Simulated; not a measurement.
CuCl (zinc blende, F-43m), r²SCAN (plane waves, PAW): ε∞ = 4.50, cell volume 38.44 Å³. Infrared-active transverse modes:

```tsv
ω_TO (cm⁻¹)	oscillator strength S_xx (e²/amu)
155.1	0.04680
```

Question: Compute the static dielectric constant.

Answer: Each mode adds (4.921e7/V) S/ω²: 2.49. So ε0 = 6.99.

Question: What LO frequency does the Lyddane–Sachs–Teller relation give?

Answer: ω_LO = ω_TO √(ε0/ε∞) = 193 cm⁻¹.

Symmetry was held in the r²SCAN relaxation; phonons on a q-mesh show no instability. No spin polarisation was allowed.

Potentials: the earlier of the program's two PAW sets.
